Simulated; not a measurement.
Mn2SnPdN: settings compared

The input file (plane waves):

```yaml
crystal:
  lattice:
    - [3.954747, -0.003332, -0.003406]
    - [-0.003332, 3.865383, -0.002354]
    - [-0.003406, -0.002354, 3.950265]
  atoms:
    - { symbol: Sn, position: [0.987724, 0.067948, 0.998636] }
    - { symbol: Pd, position: [0.013377, 0.460417, 0.50121] }
    - { symbol: Mn, position: [0.496611, 0.996508, 0.477256], spin: 2.2 }
    - { symbol: Mn, position: [0.507859, 0.508544, 0.024436], spin: -1.9 }
    - { symbol: "N", position: [0.538006, 0.509222, 0.492675] }
kpoints:
  mp_grid: { grid: [5, 5, 5], shift: [0.0, 0.5, 0.5] }
magnetization:
  spin_polarized: true
scf:
  occupations: { method: fermi_dirac }
hamiltonian:
  pseudopotentials: { kind: paw }
  xc: pbe
basis:
  ecutwfc: 420
output:
  forces: true
  stress: true
  eigenvalues: true
```

The command:

```bash
dft run input.yaml --threads 1 --pin off --max-ram 2560MiB --backend cpu --events-out ev --progress --plain --runs-dir out
```

Origin of the cell: a cell with a point defect, so it need not be a known compound.

The smearing width isn't typed, so it takes its default of 0.1 eV.

Output of this run (shortened):

```
Pseudopotentials: kind: paw
Pseudopotential: Sn, paw, valence charge 14, recommended cutoff 420 eV (normal), Sn.paw
Pseudopotential: Pd, paw, valence charge 18, recommended cutoff 420 eV (normal), Pd.paw
Pseudopotential: Mn, paw, valence charge 15, recommended cutoff 420 eV (normal), Mn.paw
Pseudopotential: N, paw, valence charge 5, recommended cutoff 420 eV (normal), N.paw
Functional definition: PBE
  exchange = pbe_x(kappa = kappa, mu = beta*pi^2/3)
  correlation = pbe_c(beta = beta)
Crystal: 5 atoms, lattice volume = 60.386 Å³
Basis set: ecut = 420 eV, 1205 PW (Γ), exchange–correlation on 54×54×54 points (8 copies of the dense FFT grid, shifted against one another)
Bands: 43, of which v1, the nominal top of the filled ones, is band 34 counted from 1 (33 counted from 0)
Symmetry: 1 space group operations
[… 12 lines left out …]
Initial density: superposition of atomic densities (chi_scale 0.1, normalization cell, long waves kept (reshape's long-wave potential 0.02 eV rms))
Starting moments: Σ|m| = 4.1 μB on 2 of 5 sites
Functional: x = pbe(κ = 0.804, μ = 0.219515), c = pbe(β = 0.066725)
SCF iter   1: F=—  HF=-21179.190636 eV  Δρ=1.58e-1  dr2=1.03e2  dr2_m=2.20e-1  M=0.257 μB ∫|m|=3.331 μB  defer=19
SCF iter   2: F=—  HF=-21177.541855 eV  Δρ=4.19e-2  dr2=5.21e0  dr2_m=3.11e-1  M=0.041 μB ∫|m|=4.388 μB  defer=7
SCF iter   3: F=—  HF=-21177.753470 eV  Δρ=3.27e-2  dr2=2.61e0  dr2_m=2.70e-1  M=0.136 μB ∫|m|=4.656 μB  defer=72
SCF iter   4: F=—  HF=-21177.566381 eV  Δρ=2.55e-2  dr2=8.27e-1  dr2_m=5.02e-2  M=0.271 μB ∫|m|=4.886 μB  defer=87
SCF iter   5: F=—  HF=-21177.569061 eV  Δρ=7.83e-3  dr2=8.45e-2  dr2_m=4.45e-3  M=0.284 μB ∫|m|=5.063 μB  defer=121
[… 6 lines left out …]
SCF iter  12: F=—  HF=-21177.667294 eV  Δρ=2.72e-5  dr2=9.85e-7  dr2_m=5.47e-8  M=0.266 μB ∫|m|=5.290 μB  defer=114
SCF iter  13: F=—  HF=-21177.667294 eV  Δρ=1.50e-5  dr2=3.68e-7  dr2_m=1.49e-8  M=0.266 μB ∫|m|=5.290 μB  defer=114
SCF iter  14: F=—  HF=-21177.667294 eV  Δρ=8.89e-6  dr2=6.39e-8  dr2_m=1.99e-8  M=0.265 μB ∫|m|=5.290 μB  defer=114
SCF iter  15: F=—  HF=-21177.667294 eV  Δρ=2.63e-6  dr2=7.17e-9  dr2_m=1.33e-9  M=0.265 μB ∫|m|=5.290 μB  defer=114
SCF iter  16: F=-21177.667294 eV  HF=-21177.667294 eV  Δρ=4.50e-6  dr2=5.52e-8  dr2_m=2.69e-10  M=0.265 μB ∫|m|=5.290 μB
SCF 1 converged in 16 iterations: F = -21177.667294 eV  dr2 = 5.52e-8
SCF converged after 16 iterations
Magnetization: 0.2653 μB (33.6327 up, 33.3673 down)
Absolute magnetization: 5.3010 μB (∫|ρ↑−ρ↓|, with the PAW one-centre terms)
Spin contamination: 2.1895 ħ² per cell (⟨S²⟩ above its minimum at these occupations)
Per-site moments (μB) at R_I (Å): [(0.001805, 1.025471), (0.003732, 0.779617), (2.178765, 0.780438), (-1.928698, 0.764487), (-0.009725, 0.764487)]
Free energy (F): -21177.667294 eV
Harris-Foulkes:  -21177.667294 eV  (|F-HF|=5.22e-8)
Internal energy: -21177.561940 eV  (E = F + TS)
E sigma→0 (E₀):  -21177.614617 eV
Entropy (-TS):   -0.105354 eV (-21.071 meV/atom)
Fermi energy:    19.414926 eV
--- Per-component energies (eV) ---
  E_band       = -449.681706
  E_kinetic    = 1463.836610
  E_local      = -6184.564478  (includes V_loc(G=0)·N_el)
  E_nonlocal   = 721.477388
  E_hartree    = 2774.636065
  E_xc         = -844.571238
  E_vxc        = -683.684837  (∫ρ·V_xc dr)
  E_paw        = -10623.402367  (= ΣΔE_a)
  E_vpaw       = -1316.014229  (= ΣTr[D̂ρ^β])
  E_aug_tail   = 0.000255  (compensation charges beyond the density's cutoff)
  E_ewald      = -8484.974175
  E_smearing   = -0.105354  (= −TS)
  Σ components = -21177.667294   (vs F -21177.667294, Δ=0.00e0)
--- Forces (eV/Å), atoms counted from 1 ---
  atom   1  Sn     0.637291    -3.612237    -0.233533
  atom   2  Pd     1.987898     2.166761     0.438120
  atom   3  Mn     0.233815     0.190252     0.618419
  atom   4  Mn    -0.249121     1.081964    -1.650386
  atom   5  N     -2.609883     0.173257     0.827338
  max |Σ_I F_I| component: 4.13e-5 eV/Å
--- Stress (GPa, compression-positive) ---
       43.468583      -2.721315      -0.159076
       -2.721315      24.851603       0.421642
       -0.159076       0.421643      27.759124
  P = ⅓ Tr σ = 32.0264 GPa (320.264 kbar)
```

The same input was run again with these changes:

1. `kpoints.mp_grid.grid` [5, 5, 5] → [6, 6, 6]
2. `scf.initial_density.chi_scale` default → 0.1; `accuracy` default → low
3. `basis.ecutrho_ratio` default → 6; `accuracy` default → medium
4. `kpoints.mp_grid.grid` [5, 5, 5] → [5, 4, 6]; `scf.max_iter` default → 60

```
 run        end  SCF iterations  P (GPa)  max force component (eV/Å)  moment (μB)  ΔE(σ→0) (meV/atom)
base  converged              16    32.03                       3.612         0.27                   0
   1  converged              16    32.03                       3.610         0.29                0.59
   2  converged              16    32.03                       3.612         0.27                0.00
   3  converged              16    32.03                       3.612         0.27                0.00
   4  converged              16    31.86                       3.609         0.31                0.65
```

Energies are compared only where functional, datasets, charge and starting cell are the same.


Caveats of the base run: one start, so the magnetic state may not be the lowest; the given cell is far from equilibrium, with atoms too close or a volume far off; the k mesh is coarse if the cell is a metal.

Time of the base run: 56 s of wall time on 1 CPU thread(s) of a shared host, from the program's own first density.
